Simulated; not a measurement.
Clean, relaxed (100) surface of ScHg, space group Pm-3m (No. 221) (top face towards +c; atoms held fixed, by place in the list: 1, 2, 3):

```xyz
6
Lattice="3.4674 0.0000 0.0000 0.0000 3.4674 0.0000 0.0000 0.0000 25.6684" Properties=species:S:1:pos:R:3 pbc="T T T"
Sc    1.7337    1.7337    8.5000
Hg    0.0000    0.0000   10.2337
Sc    1.7337    1.7337   11.9674
Hg    0.0000    0.0000   13.6440
Sc    1.7337    1.7337   15.4390
Hg    0.0000    0.0000   17.0428
```

Method: DFT PBEsol, scalar-relativistic, plane waves, PAW. Settings: cutoff 420 eV, Γ-centred mesh 8×8×1 on the computed 6-atom cell, Gaussian smearing of 0.10 eV; no spin polarisation. A dipole correction removes the field between periodic images along c.

The adsorption energy is E(slab + adsorbate) − E(slab) − E(free adsorbate, spin-polarised where open-shell). With the adsorbate the cell is lengthened along c to keep the vacuum.

(1) C (atom) is put on the top face (one adsorbate per 12.0 Å²) at each of these sites and relaxed. Order them from strongest to weakest binding.
A. hollow (over Sc) at (0.50, 0.50)
B. bridge (Hg-Hg) at (0.00, 0.50)
C. top (Hg) at (0.00, 0.00)

Each end is the local minimum or symmetric point that its start leads to.

The adsorbed runs have no spin polarisation, so weakly bound open-shell ends lie too high.

Answers

(1) A (-4.75 eV), B (-3.56 eV), C (-2.08 eV).

Wall time of the runs, where recorded: PBEsol cell relaxation (2 atoms), 16 s on one thread of Arm Neoverse V1; PBEsol single point, 86 s on 4 threads (processor not recorded); PBEsol relaxation (4 runs, 6 to 7 atoms), 60 s to 4 min each on one thread (processor not recorded). The times give a sense of scale, and aren't a controlled comparison. Some hosts were shared, so the times are rough. The program was a development build.
